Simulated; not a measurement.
# K$_{2}$MgH$_{4}$: computed property card

K₂MgH₄:
```cif
data_H8K4Mg2
_chemical_formula_sum 'K4 Mg2 H8'
_space_group_name_H-M_alt 'I4/mmm'
_space_group_IT_number 139
_space_group_name_Hall '-I 4 2'
_cell_length_a 4.02156
_cell_length_b 4.02156
_cell_length_c 13.55917
_cell_angle_alpha 90.000
_cell_angle_beta 90.000
_cell_angle_gamma 90.000
loop_
_atom_site_label
_atom_site_type_symbol
_atom_site_symmetry_multiplicity
_atom_site_Wyckoff_symbol
_atom_site_fract_x
_atom_site_fract_y
_atom_site_fract_z
_atom_site_occupancy
K1 K 4 e 0.00000 0.00000 0.35622 1
Mg1 Mg 2 a 0.00000 0.00000 0.00000 1
H1 H 4 c 0.00000 0.50000 0.00000 1
H2 H 4 e 0.00000 0.00000 0.14765 1
```
(The calculation used a cell of 7 atoms; values per cell refer to that cell.)

Space group I4/mmm (No. 139); conventional cell a = b = 4.022 Å, c = 13.559 Å, α = β = γ = 90.00°.

Method: HSE06 (plane waves, PAW). Geometry: relaxed at this level of theory. Other levels are named where they apply.

### Cell and energy

```yaml
volume_per_atom: 15.66 Å³
density: 1.61 g/cm³
```

### Electronic structure

```yaml
band_gap: 4.50 eV (indirect)
valence_band_maximum: at Γ
conduction_band_minimum: on the Γ–X line, 57 % of the way from Γ (4 equivalent valleys)
smallest_direct_gap_on_the_standard_path: 4.96 eV
```

### Mechanics

```yaml
Bulk modulus (Birch–Murnaghan fit): 22.9 GPa
Pressure derivative B′: 5.2
```

### Charges

```yaml
bader_charges: K +0.78, Mg +1.63, H -0.81 to -0.79 e
```

The first step of the workflow began from a Materials Project structure, measured or hypothetical; the Crystallography Open Database files this formula in space group No. 139, but the cells were not matched. Its standing as an ambient phase is unchecked. Symmetry was held in the HSE06 relaxation; whether a distortion lowers the energy is not shown. The hybrid was solved on a coarse mesh, the path and, where they were found, the r²SCAN edge points; its band edges are the extreme levels among these.

Potentials: the later of the program's two PAW sets.
